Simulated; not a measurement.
BeBr$_{2}$ (Ibam), relaxed and computed with several functionals (plane waves, PAW).

```csv
functional,a (Å),c (Å),V (Å³/atom),gap (eV),ΔH_f (eV/atom)
r²SCAN,___,___,___,___,___
PBE,6.481,5.587,35.90,5.16,-1.04
r²SCAN+D4,5.584,5.532,27.02,6.01,-1.15
```

**Question.** What belongs in the gaps?

**Answer.** 
- r²SCAN, a (Å): 5.769
- r²SCAN, c (Å): 5.559
- r²SCAN, V (Å³/atom): 28.72
- r²SCAN, gap (eV): 5.96
- r²SCAN, ΔH_f (eV/atom): -1.16

Relaxed far from the usual cell of the phase: BeBr2, Ibam (Be on 4a, Br on 8j) with PBE. Standing as an ambient phase not checked: BeBr2, Ibam (Be on 4a, Br on 8j). Weakly bound layers, chains or molecules computed without a dispersion correction, so cells and soft constants are ill determined: BeBr2, Ibam (Be on 4a, Br on 8j) with r²SCAN; BeBr2, Ibam (Be on 4a, Br on 8j) with PBE. All cells were relaxed under the symmetry of their starts (and spin orders); stability against distortions was not tested throughout. Scalar-relativistic: spin–orbit coupling is off unless named, which matters more the heavier the elements.

Potentials: the later of the program's two PAW sets.

The program is a plane-wave DFT code.

Formation energies count from the lowest solids of the elements computed at the same level, not from gases.
